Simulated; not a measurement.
Property card for two-dimensional Pt

Pt:
```xyz
2
Lattice="4.0390 0.0000 0.0000 -2.0195 3.4979 0.0000 0.0000 0.0000 28.0000" Properties=species:S:1:pos:R:3 pbc="T T F"
Pt     0.0000     2.3319    13.6552
Pt     2.0195     1.1660    14.3448
```
The run is spin-polarised; directions of the spins, atom by atom: ↑ ↑.
Free-standing layer in the xy plane with vacuum along z and no interaction between images.

Method: r²SCAN+D4 in a plane-wave PAW code. Lattice and atoms are relaxed at this level; other levels are named.

Structure:

- In-plane lattice = a = 4.039 Å
- Distance between the outermost nuclei = 0.69 Å

Electronic structure:

- Electronic character = metallic
- Work function = 5.27 eV

Magnetism:

- Magnetic order = ferromagnetic
- Net moment = 0.89 μB per atom

Space group P-3m1 (buckled honeycomb). The layer was typed in or built on a layer type; whether it exists free-standing was not checked. Symmetry was held in the r²SCAN+D4 relaxation; whether a distortion lowers the energy is not shown. Magnetic state: ferromagnetic, lower in energy than two runs started with antiparallel moments, which lost all or most of their moments; not a proven ground state. Other orbital occupations within this spin state were not tried. The pairwise dispersion correction was not fitted to metals. Spin–orbit coupling is left out wherever it is not named.

Potentials: the later of the program's two PAW sets.
